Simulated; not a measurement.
# Al₃BC₃, first-principles data

Al3BC3:
```
Al3BC3
1.0
    5.90097     0.00000     0.00000
   -2.95048     5.11039     0.00000
    0.00000     0.00000    15.86180
Al B C
18 6 18
Direct
  0.00000   0.32055   0.62271
  0.67945   0.00000   0.12271
  0.67945   0.67945   0.62271
  0.00000   0.67945   0.12271
  0.32055   0.00000   0.62271
  0.32055   0.32055   0.12271
  0.34680   0.34680   0.37770
  0.00000   0.34680   0.87770
  0.65320   0.00000   0.37770
  0.65320   0.65320   0.87770
  0.00000   0.65320   0.37770
  0.34680   0.00000   0.87770
  0.66667   0.33333   0.23902
  0.33333   0.66667   0.73902
  0.33333   0.66667   0.23902
  0.66667   0.33333   0.73902
  0.00000   0.00000   0.76622
  0.00000   0.00000   0.26622
  0.00000   0.00000   0.99046
  0.00000   0.00000   0.49046
  0.33333   0.66667   0.00615
  0.66667   0.33333   0.50615
  0.66667   0.33333   0.00615
  0.33333   0.66667   0.50615
  0.00000   0.00000   0.90028
  0.00000   0.00000   0.40028
  0.33333   0.66667   0.09702
  0.66667   0.33333   0.59702
  0.66667   0.33333   0.09702
  0.33333   0.66667   0.59702
  0.66693   0.66693   0.75014
  0.00000   0.66693   0.25014
  0.33307   0.00000   0.75014
  0.33307   0.33307   0.25014
  0.00000   0.33307   0.75014
  0.66693   0.00000   0.25014
  0.00000   0.00000   0.08143
  0.00000   0.00000   0.58143
  0.33333   0.66667   0.91538
  0.66667   0.33333   0.41538
  0.66667   0.33333   0.91538
  0.33333   0.66667   0.41538
```

Space group P6_3cm (No. 185); conventional cell a = 5.901 Å, b = 5.901 Å, c = 15.862 Å, α = 90.00°, β = 90.00°, γ = 120.00°.

Method: DFT-PBEsol with PAW potentials. Geometry: relaxed at this level of theory. Other levels are named where they apply.

### Cell and energy

```yaml
volume_per_atom: 11.39 Å³
density: 2.66 g/cm³
Formation energy from the elements (no fitted shifts): -70 meV/atom
```

### Electronic structure

```yaml
band_gap: 1.64 eV (indirect)
valence_band_maximum: at Γ
conduction_band_minimum: at M (3 equivalent valleys)
smallest_direct_gap_on_the_standard_path: 2.14 eV
electron_effective_mass: 0.63, 0.63, 0.67 mₑ (principal values)
Hole effective mass, band 1 of 2 at the edge: 14 along x, 0.91 along z (mₑ)
Hole effective mass, band 2 of 2 at the edge: 0.43 along x, 0.91 along z (mₑ)
HSE06 gap on the PBEsol cell: 2.56 eV
```

### Mechanics

```yaml
Bulk modulus (Birch–Murnaghan fit): 154 GPa
Pressure derivative B′: 3.8
Elastic constants (relaxed ions, GPa): C11 = 284, C12 = 111, C13 = 60.6, C33 = 356, C44 = 18.7
mechanical_stability: stable (all eigenvalues of C positive)
hill_bulk_and_shear_moduli: 154 and 53.7 GPa
Young's modulus: 144 GPa
Poisson's ratio: 0.34
debye_temperature_from_the_elastic_constants: 668 K
Piezoelectric stress constants (proper, relaxed ions, C/m²): e31 = e32 = 0.04, e33 = -0.31
```

### Phonons

```yaml
Highest zone-centre frequency (without LO–TO term): 1646 cm⁻¹
zone_centre_stability: no imaginary mode at Γ
dynamical_stability_on_the_path: stable (no imaginary branch)
zero_point_energy: 98.9 meV/atom
Vibrational entropy at 300 K: 11.9 J/(K·mol of atoms)
```

The first step of the workflow began from a Materials Project structure, measured or hypothetical; the Crystallography Open Database copy checked does not list it. Whether it is the stable phase at ambient conditions was not checked. The cell was relaxed with PBEsol under the symmetry of its start. Signs of piezoelectric constants follow the polarity of the cell as given. The references are the lowest solids computed at this level, not always the standard phases.

Potentials: the earlier of the program's two PAW sets. The files were generated under PBE; for other functionals the program regenerates the frozen cores, and for LDA and PBEsol the local potential too.
